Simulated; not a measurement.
# 33S NMR of the central transition in MoS2

Cell: a Materials Project structure (computed, not necessarily an observed phase) whose atoms were relaxed with PBE, the cell held.

Space group P6_3/mmc (No. 194); a = 3.1854, c = 13.1784 Å, γ = 120.00°.

```
site  Wyckoff  site symmetry       x       y       z
  Mo       2b           -6m2  0.0000  0.0000  0.2500
   S       4f            3m.  0.3333  0.6667  0.3684
```

One atom of each set is listed.

The numbers come from a DFT calculation (PBE, plane waves and PAW, scalar-relativistic, collinear spin, 420 eV cutoff, Γ-centred 11×11×3 k-points, Fermi–Dirac smearing 0.02 eV). Start moments as typed (μB): 2 on each Mo, none on the rest.

33S has I = 3/2 and Q = -69.40 mb (Pyykkö 2018); at 21.1 T its Larmor frequency is ν₀ = 69.0 MHz. Only the quadrupole interaction is simulated: positions count from each site's isotropic chemical shift, and shift anisotropy, dipolar and J coupling are left out.

(1) Give C_Q, η, the quadrupolar product P_Q = |C_Q|(1 + η²/3)^½, the second-order isotropic shift and the breadth of the pattern (static powder) for each S site.

Answers

(1) 

```
site     first shell  C_Q (MHz)     η  P_Q (MHz)  δ_QIS (ppm)  breadth (kHz)
   S  3 Mo at 2.41 Å       9.39  0.00       9.39         -462            166
```

δ_QIS = −(ν_Q²/30ν₀²)[I(I+1) − 3/4](1 + η²/3) × 10⁶ ppm with ν_Q = 3|C_Q|/[2I(2I−1)]; it falls as 1/B₀² in ppm, and the breadth as 1/B₀ in kHz.

An axis of threefold or higher order runs through S, so V_zz lies along it and η is zero.

Without spin–orbit coupling (the program notes it for Mo) the gradients can shift by some per cent, and by up to a factor of two, as the program warns. The start moments die out, and the run ends without spin.

Timing: the run behind this (6 atoms in its input) took 8.4 s on 4 threads of Intel Xeon 6975P-C (Granite Rapids), with a peak memory of 0.62 GiB. Launch command: `dft run input.yaml --threads 4 --pin off --max-ram 8192MiB --backend cpu --events-out ev --progress --plain --runs-dir out`. The host was shared with other jobs. The program was a development build.
